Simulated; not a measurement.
rocksalt-structured PaTe

Computed with an electronic-structure code (plane waves, PAW, 420 eV cutoff): PBE+U (U_eff = 3 eV on Pa 5f), scalar-relativistic, collinear spin, Γ-centred 6×6×6 mesh, 0.05 eV Gaussian smearing. The datasets are the program's generated set soft_2.

```yaml
crystal:
  lattice:
    - [0.00000, 3.18923, 3.18923]
    - [3.18923, 0.00000, 3.18923]
    - [3.18923, 3.18923, 0.00000]
  atoms:
    - { symbol: Pa, position: [0.50000, 0.50000, 0.50000] }
    - { symbol: Te, position: [0.00000, 0.00000, 0.00000] }
```

The cell was built from a prototype; rock salt is the usual structure of such lanthanide and actinide compounds.

Starting moments: Pa 1.9 μB on each such atom, all parallel.

Two runs on this cell, alike but for how the open shells were started and searched, both converged. The ends of their outputs, energies left out:

Run A:

```
Magnetization: 1.9834 μB (15.4917 up, 13.5083 down)
Absolute magnetization: 2.0696 μB (∫|ρ↑−ρ↓|, with the PAW one-centre terms)
Per-site moments (μB) at R_I (Å): [(1.68746, 1.31556), (-0.02779, 1.31556)]
Entropy (-TS):   -0.001190 eV (-0.595 meV/atom)
Fermi energy:    13.306671 eV
--- Stress (GPa, compression-positive) ---
       -0.509361       0.000000       0.000000
        0.000000       1.343488       0.000000
        0.000000       0.000000      -0.509269
  P = ⅓ Tr σ = 0.1083 GPa (1.083 kbar)
--- Löwdin populations: 2 sites ---
  site symbol       q [e]    m [muB]
     0     Pa     13.2122     2.0564
     1     Te     15.7174    -0.0953
--- Occupation matrices: 1 shell (run DFT+U table (all-electron-ortho-atomic); ε = 6.07e-3) ---
  Pa0 f_5F up     Tr n = 1.8878  λ = 0.012 0.015 0.019 0.019 0.029 0.897 0.897  [4× xyz 0.25 (T2u 0.70) T2u(0.70) | y(3x2-y2) 0.63 (T1u 1.00) T1u(1.00) | 2× z3 0.45 (T1u 0.91) T1u(0.91)]
  Pa0 f_5F dn     Tr n = 0.1120  λ = 0.007 0.011 0.011 0.011 0.023 0.023 0.025  [4× xyz 0.25 (T2u 0.75) T2u(0.75) | 3× z3 0.33 (T1u 0.99) T1u(0.99)]
```

Run B:

```
Magnetization: 1.9818 μB (15.4909 up, 13.5091 down)
Absolute magnetization: 2.0631 μB (∫|ρ↑−ρ↓|, with the PAW one-centre terms)
Per-site moments (μB) at R_I (Å): [(1.58354, 1.31556), (-0.02921, 1.31556)]
Entropy (-TS):   -0.008987 eV (-4.494 meV/atom)
Fermi energy:    13.369187 eV
--- Stress (GPa, compression-positive) ---
       -2.241428       0.000000       0.000000
        0.000000      -2.241428       0.000000
        0.000000       0.000000      -2.241428
  P = ⅓ Tr σ = -2.2414 GPa (-22.414 kbar)
--- Löwdin populations: 2 sites ---
  site symbol       q [e]    m [muB]
     0     Pa     13.2396     2.0495
     1     Te     15.6905    -0.0903
--- Occupation matrices: 1 shell (run DFT+U table (all-electron-ortho-atomic); ε = 3.44e-3) ---
  Pa0 f_5F up     Tr n = 1.8130  λ = 0.014 0.038 0.038 0.038 0.561 0.561 0.561  [xyz 1.00 (A2u 1.00) A2u(1.00) | 3× z3 0.33 (T1u 1.00) T1u(1.00) | 3× z(x2-y2) 0.33 (T2u 1.00) T2u(1.00)]
  Pa0 f_5F dn     Tr n = 0.1232  λ = 0.009 0.011 0.011 0.011 0.027 0.027 0.027  [4× z(x2-y2) 0.25 (T2u 0.75) T2u(0.75) | 3× z3 0.33 (T1u 1.00) T1u(1.00)]
```

Question: Which run ended in a state above the other, and by how much?

Answer: Run B, by 324 meV/atom. The Hubbard penalty (U/2) Σ λ(1 − λ), summed over the shells' natural occupations, is 1.48 eV in it and 0.58 eV in the other, beside a total difference of 0.65 eV a cell: fractional occupations explain most of it. In the program's symmetry labels (of the site's group or the nearest higher one, in the neighbours' frame), the partly filled channel of Pa holds 1.7 in T2u in the higher state and 1.7 in T1u in the lower.

Question: How was each started, and what does that suggest?

Answer: The higher one: from atoms, symmetry kept, no search for lower states. The lower one: carried from the relaxation. That state was reached by 2 of 5 converged starts: carried from the relaxation; typed occupation matrices (real harmonics drawn at random), symmetry off. Convergence alone doesn't show that the lowest state was found, so several starts are run and the lowest energy is kept. Here keeping the full symmetry without a search trapped the shell.

λ are the eigenvalues of the shell's occupation matrix; the brackets give the leading real orbital and the representation of each set, with weights.

For elements this heavy, spin–orbit coupling would shift levels and gaps; it isn't included here. The order of the orbitals lowers the symmetry, along an axis that is one of several equivalent ones. Site moments are of spin, integrated over atomic spheres. A U this large suits insulating oxides and halides; in metallic or weakly ionic compounds it tends to overlocalise the f shell and to swell the cell, often by several per cent. Moments, order and f weight that it makes in a metal aren't predictions. The k-mesh is coarse, so small energy differences aren't converged.

The cell was relaxed in the lower state; the higher one stands under stress here and would win part of the difference back by relaxing.

Timing: 6 of the runs behind this (inputs of 2 atoms) needed 4.6 s to 3 min of wall time each (median 50 s), on 2 threads of Arm Neoverse V2. Launch command: `dft run input.yaml --threads 2 --pin off --max-ram 3072MiB --backend cpu --events-out ev --progress --plain --runs-dir out`. The hosts were shared, and the program was a development build.
